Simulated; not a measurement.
# Strain response of TiRe

Computed with an electronic-structure code, DFT r2SCAN, scalar-relativistic, plane waves, PAW. Settings: 500 eV cutoff, 16×16×16 k-mesh, Gaussian smearing of 0.10 eV, no spin polarisation.

Starting point, cell and atoms relaxed:

```xyz
2
Lattice="3.1035 0.0000 0.0000 0.0000 3.1035 0.0000 0.0000 0.0000 3.1035" Properties=species:S:1:pos:R:3 pbc="T T T"
Ti    1.5517    1.5517    1.5517
Re    0.0000    0.0000    0.0000
```

Deformation: biaxial strain in the a-b plane, with the length and tilt of c and the atoms relaxed, all within the symmetry that the strain leaves. Energies are extrapolated to zero smearing.

Spin–orbit coupling is left out, which can shift energies with elements as heavy as these.

| strain (%) | ΔE (meV/atom) | a (Å) | b (Å) | c (Å) |
| --- | --- | --- | --- | --- |
| -6.0 | 144.8 | 2.917 | 2.917 | 3.310 |
| -4.0 | 61.4 | 2.979 | 2.979 | 3.233 |
| -2.0 | 14.1 | 3.041 | 3.041 | 3.166 |
| +0.0 | 0.0 | 3.103 | 3.103 | 3.103 |
| +2.0 | 13.1 | 3.166 | 3.166 | 3.046 |
| +4.0 | 50.3 | 3.228 | 3.228 | 2.995 |
| +6.0 | 108.6 | 3.290 | 3.290 | 2.947 |

**Question.** What stiffness (1/V) d²E/dε² at zero strain does a cubic fit over all points give?

**Answer.** A cubic fit gives (1/V) d²E/dε² = 756 GPa at zero strain (twice the biaxial modulus).

**Question.** How does the free axis c answer a small strain?

**Answer.** Between the innermost points its strain is -0.96 times the applied one.

Cost: 7 runs of about 16 core-minutes in all, on Arm Neoverse V1 (shared hosts).